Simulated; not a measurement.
Th3Co in the antiAuCu3 structure

Computed with an electronic-structure code (plane waves, PAW, 420 eV cutoff): PBEsol, scalar-relativistic, collinear spin, Γ-centred 8×8×8 mesh, 0.05 eV Gaussian smearing. The datasets are the program's generated set soft_2.

```yaml
crystal:
  lattice:
    - [4.67367, 0.00000, 0.00000]
    - [0.00000, 4.67367, 0.00000]
    - [0.00000, 0.00000, 4.67367]
  atoms:
    - { symbol: Th, position: [0.00000, 0.50000, 0.50000] }
    - { symbol: Th, position: [0.50000, 0.50000, 0.00000] }
    - { symbol: Th, position: [0.50000, 0.00000, 0.50000] }
    - { symbol: Co, position: [0.00000, 0.00000, 0.00000] }
```

The start was a prototype's sites filled with these elements, not a measured cell.

Magnetic state: ferromagnetic, site spin moments Co 1.44 μB.

The cell has space group Pm-3m (read at 0.01 Å). In it the stress is 0.00, 0.00, 0.00, 0.00, 0.00, 0.00 GPa and the largest force component 0.000 eV/Å. Each change below starts from this cell, without further relaxation. Stress is in GPa, positive in compression, in the order xx, yy, zz, yz, xz, xy; energies are counted from the cell above and are free energies with the smearing's entropy, which match forces and stress in a metal.

Task: What stress follows from an engineering strain of 1 % in xz, atoms carried along?

Result: 0.00, -0.01, 0.00, 0.00, -0.15, 0.00 GPa; the energy changes by 0.5 meV per cell.
The change of the stress over the strain gives a clamped-atom stiffness of about 15.2 GPa for this component.

1 further change ended in another electronic state and is left out.

No spin–orbit coupling, a notable omission for heavy elements. The run wasn't fully tested for a lower electronic state. Site moments are of spin, integrated over atomic spheres. No antiparallel order was tried.

Of two timed runs behind this (inputs of 4 atoms), the shorter took 20 s of wall time and the longer 28 s, on 4 threads (processor not recorded). Among them: PBEsol single point, 28 s. The program was a development build.
